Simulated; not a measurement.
## Mixing Eu and Gd in the structure of EuSnHg

Level of theory: PBEsol, collinear spin, scalar-relativistic; plane waves to 420 eV (PAW set soft_2), k-mesh 4×3×3.

End member EuSnHg, relaxed:

Space group P6_3mc (No. 186). a = 4.873 Å, b = 4.873 Å, c = 7.658 Å, α = 90.00°, β = 90.00°, γ = 120.00°
| atom | site | symmetry | x | y | z |
| --- | --- | --- | --- | --- | --- |
| Eu | 2a | 3m. | 0.0000 | 0.0000 | 0.2505 |
| Hg | 2b | 3m. | 0.6667 | 0.3333 | 0.4460 |
| Sn | 2b | 3m. | 0.6667 | 0.3333 | 0.0336 |

The end members, relaxed in this structure: Eu: 26.25 Å³ an atom; Gd: 24.61 Å³ an atom. The 6 Eu sites of a small cell are then shared in one or more ways, and cell and atoms relax.

What does mixing cost, and does the volume follow the mean of the end members?



| sites taken | mixing energy (meV a mixed site) | volume (Å³ an atom) | volume over the mean of the ends (%) | moment (μB) |
| --- | --- | --- | --- | --- |
| 4 Eu, 2 Gd | 7.4 | 25.70 | 0.0 | 42.5 |
| 4 Eu, 2 Gd | 3.9 | 25.76 | 0.2 | 42.4 |
| 4 Eu, 2 Gd | 8.1 | 25.73 | 0.1 | 42.5 |

Mixing costs or gains less than 20 meV a site, which is within the noise of k mesh and relaxation, so the sign isn't settled. Ideal mixing entropy is worth up to 18 meV a site at 300 K and 60 meV at 1000 K, so the crystal should mix when hot, while all values are positive, and a gap in mixing near room temperature isn't ruled out. The end members were relaxed in their own small cells and meshes; in the cell and mesh used here they stand at 0.04 and -0.11 GPa, the mixed cells at up to 0.06 GPa, so excess volumes under about 1 % aren't settled.

One relaxed mixed cell (Eu2GdSn3Hg3):

```
mixed
1.0
     0.0022   -0.0007    7.4470
     7.3334    4.2354    0.0018
    -7.3414    4.2492   -0.0026
Gd Eu Hg Sn
2 4 6 6
Direct
  0.7369 0.9995 0.0002
  0.2369 0.0007 0.0002
  0.7513 0.3331 0.6670
  0.7514 0.6662 0.3335
  0.2514 0.3340 0.6671
  0.2513 0.6670 0.3336
  0.5497 0.3363 0.0002
  0.5497 0.6635 0.6637
  0.5499 0.9998 0.3366
  0.0497 0.3366 0.3366
  0.0499 0.6640 0.0003
  0.0497 0.0002 0.6637
  0.9707 0.3277 0.0002
  0.9708 0.6723 0.6726
  0.9708 0.0000 0.3279
  0.4708 0.3278 0.3280
  0.4708 0.6725 0.0002
  0.4707 0.0002 0.6725
```

Caveats: 4f shell without a U, which puts 4f levels too near the Fermi level; Gd without a U keeps its half-filled shell, but its 4f levels lie too near the Fermi level; open f or d shells may hold a state above the lowest; a small cell repeats its arrangement periodically, so this isn't a truly random crystal; the end members kept the symmetry of the structure while the mixed cells were free to distort, which can lower these; the end members relaxed to cells of unlike shape, which enters the mixing energy; an end member made by putting another element on the site need not exist, and other phases weren't compared.

Wall-clock times, where recorded: PBEsol single point (2 runs, 18 atoms), 78 s to 1.8 min each; PBEsol cell relaxation (5 runs, 6 to 18 atoms), 2.1 to 14 min each. They ran on 8 threads of Arm Neoverse V1. Launch command: `dft run input.yaml --threads 8 --pin off --max-ram 14336MiB --backend cpu --events-out ev --progress --plain --runs-dir out`. The times give a sense of scale, and aren't a controlled comparison. The hosts were shared with other jobs. The program was a development build.
